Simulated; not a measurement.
## Is this Zr3TiO8 structure stable?

It was reached by relaxing an invented guess, and it needn't be the stable form of this composition.

Computed with an electronic-structure code, DFT PBE, scalar-relativistic, plane waves, PAW. Cutoff 420 eV, Γ-centred 6×6×4 mesh (12-atom cell), Gaussian smearing of 0.02 eV, no spin polarisation.

Space group Cmmm (No. 65). a = 6.828 Å, b = 6.845 Å, c = 6.391 Å, α = 90.00°, β = 90.00°, γ = 90.00°
```json
{"atom": "Zr", "site": "2c", "symmetry": "mmm", "x": "0.5000", "y": "0.0000", "z": "0.5000"}
{"atom": "Zr", "site": "4k", "symmetry": "mm2", "x": "0.0000", "y": "0.0000", "z": "0.2451"}
{"atom": "Ti", "site": "2b", "symmetry": "mmm", "x": "0.5000", "y": "0.0000", "z": "0.0000"}
{"atom": "O", "site": "8n", "symmetry": "m..", "x": "0.5000", "y": "0.1896", "z": "0.2366"}
{"atom": "O", "site": "4g", "symmetry": "2mm", "x": "0.7956", "y": "0.0000", "z": "0.0000"}
{"atom": "O", "site": "4h", "symmetry": "2mm", "x": "0.8059", "y": "0.0000", "z": "0.5000"}
```

The zero of energy is the elements' standard structures at the same level (O₂ as a molecule); no fitted shifts are applied.

Q: These tests were run: energy against the elements; phonons on a 2×2×1 q mesh. What do they show?

A:

| test | result |
| --- | --- |
| energy against the elements | −3.266 eV/atom |
| phonons on a 2×2×1 q mesh | imaginary modes down to 26i cm⁻¹ |

It fails one test: phonons on a 2×2×1 q mesh. So it isn't even a local minimum.

The run for the phonons used a 6×6×4 k mesh.

Wall times, where recorded: PBE single point (12 atoms), 3.6 s; PBE cell relaxation (12 atoms), 13 s; PBE phonon run, 18 min. They ran on 4 threads of Intel Xeon Platinum 8488C (Sapphire Rapids). Launch command: `dft run input.yaml --threads 4 --pin off --max-ram 8192MiB --backend cpu --events-out ev --progress --plain --runs-dir out`. Each time covers all that its run computed. The hosts were shared, so the times are rough. The program was a development build.
